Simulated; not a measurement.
Given:

Te2Pd:
```cif
data_PdTe2
_chemical_formula_sum 'Te2 Pd1'
_space_group_name_H-M_alt 'P 1'
_space_group_IT_number 1
_cell_length_a 4.07168
_cell_length_b 4.07168
_cell_length_c 5.23060
_cell_angle_alpha 90.000
_cell_angle_beta 90.000
_cell_angle_gamma 120.000
loop_
_space_group_symop_operation_xyz
  'x, y, z'
loop_
_atom_site_label
_atom_site_type_symbol
_atom_site_fract_x
_atom_site_fract_y
_atom_site_fract_z
_atom_site_occupancy
Te1 Te 0.33333 0.66667 0.26153 1
Te2 Te 0.66667 0.33333 0.73847 1
Pd1 Pd 0.00000 0.00000 0.00000 1
```

This is the r²SCAN-relaxed structure.

**Question.** All from r²SCAN in a plane-wave PAW code, unless another level is named. Predict the electronic character.

**Answer.** metallic (no gap).

**Question.** Give the formation energy from the elements (no fitted shifts).

**Answer.** -337 meV/atom.

**Question.** Next, the density of states at the Fermi level?

**Answer.** 0.46 states/eV per atom (mean over ±0.08 eV).

Space group P-3m1. The first step of the workflow began from a Materials Project structure, measured or hypothetical; the Crystallography Open Database files this formula in space group No. 164, but the cells were not matched. Whether it is the stable phase at ambient conditions was not checked. The r²SCAN relaxation kept the symmetry of its start; whether a distortion lowers the energy is not shown. No spin polarisation was allowed. The references are the lowest solids computed at this level, not always the standard phases. Spin–orbit coupling is left out wherever it is not named.

Potentials: the later of the program's two PAW sets.
